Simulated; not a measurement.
Consider the following.

BeS:
```cif
data_Be4S4
_chemical_formula_sum 'S4 Be4'
_space_group_name_H-M_alt 'F-43m'
_space_group_IT_number 216
_space_group_name_Hall 'F -4 2 3'
_cell_length_a 4.86853
_cell_length_b 4.86853
_cell_length_c 4.86853
_cell_angle_alpha 90.000
_cell_angle_beta 90.000
_cell_angle_gamma 90.000
loop_
_atom_site_label
_atom_site_type_symbol
_atom_site_symmetry_multiplicity
_atom_site_Wyckoff_symbol
_atom_site_fract_x
_atom_site_fract_y
_atom_site_fract_z
_atom_site_occupancy
S1 S 4 c 0.25000 0.25000 0.25000 1
Be1 Be 4 a 0.00000 0.00000 0.00000 1
```
(The calculation used a cell of 2 atoms; values per cell refer to that cell.)

This is the r²SCAN-relaxed structure.

Question: All from r²SCAN (plane waves, PAW), unless another level is named. Estimate the electronic dielectric constant ε∞ (DFPT).

Answer: 4.94.

Question: Predict the Bader charges.

Answer: S -1.67, Be +1.67 e.

Question: And the static dielectric constant ε0 (ions relaxed, cell fixed)?

Answer: 7.06.

The cell was relaxed with r²SCAN under the symmetry of its start; phonons on a q-mesh show no instability.

Potentials: the later of the program's two PAW sets.
